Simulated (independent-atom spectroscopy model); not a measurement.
Calculated: specular X-ray reflectivity by Parratt recursion with Névot-Croce roughness and Henke factors; no beam divergence or background; θ is the grazing angle of incidence, not 2θ. Photon energy 17479.3 eV (λ = 0.7093 Å).

**Question.** A film of WSe₂ lies on Si (density 2.33 g/cm³, roughness 0.25 nm). What thickness, density and surface roughness give this curve?

(θ (°), log₁₀ R): (0.080, -0.04), (0.110, -0.06), (0.140, -0.10), (0.170, -0.22), (0.200, -0.95), (0.230, -1.24), (0.260, -1.34), (0.290, -2.44), (0.320, -1.98), (0.350, -1.92), (0.380, -2.62), (0.410, -2.89), (0.440, -2.39), (0.470, -2.62), (0.500, -3.66), (0.530, -3.05), (0.560, -2.82), (0.590, -3.22), (0.620, -4.16), (0.650, -3.30), (0.680, -3.22), (0.710, -3.75), (0.740, -4.29), (0.770, -3.56), (0.800, -3.57), (0.830, -4.23), (0.860, -4.40), (0.890, -3.81), (0.920, -3.90), (0.950, -4.67), (0.980, -4.53), (1.010, -4.05), (1.040, -4.21), (1.070, -5.08), (1.100, -4.67), (1.130, -4.29), (1.160, -4.50), (1.190, -5.44), (1.220, -4.83), (1.250, -4.52)

**Answer.** The curve was made with thickness 17.2 nm, density 8.42 g/cm³ and roughness 0.22 nm. In a fit the fringe spacing fixes the thickness, the fringe contrast, and the critical angle where the film's is the higher one, the density, and the decay at high angle the roughness. Three successive clear minima on this grid, from 0.95° to 1.19°, give λ/(2Δsin θ) ≈ 17 nm without a refraction correction.
